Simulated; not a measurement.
Task: Name crystals whose computed values (the unnamed program at the r²SCAN level (PAW)) fall in these windows: G_Hill (GPa) 71 to 88; Θ_D (K) 410 to 530.

Result: 

```tsv
crystal	G_Hill (GPa)	Θ_D (K)
AlRu2C, P6_3/mmc (Al on 2d, Ru on 4f, C on 2a)	77.5	445
CeO2, fluorite	78.2	466
AlPd, P2_13 (Al on 4a, Pd on 4a)	73.8	424
InGaN2, P3m1 (In on 1a, Ga on 1c, N on 1c, N on 1a)	74.8	472
```
Others may fit too.

The 4f shell is in the valence, and the state reached may lie above the lowest one. Typed or built starts, not in the databases checked: AlRu2C, P6_3/mmc (Al on 2d, Ru on 4f, C on 2a). Standing as an ambient phase not checked: AlPd, P2_13 (Al on 4a, Pd on 4a); InGaN2, P3m1 (In on 1a, Ga on 1c, N on 1c, N on 1a). Began spin-polarised and lost the moments: CeO2, fluorite. Perhaps ordered models of mixed-site phases: AlPd, P2_13 (Al on 4a, Pd on 4a). All cells were relaxed under the symmetry of their starts (and spin orders); stability against distortions was not tested throughout. Rows with no word on spin ran without spin polarisation. No Hubbard U is applied. Scalar-relativistic: spin–orbit coupling is off unless named, which matters more the heavier the elements.

Potentials: the later of the program's two PAW sets.
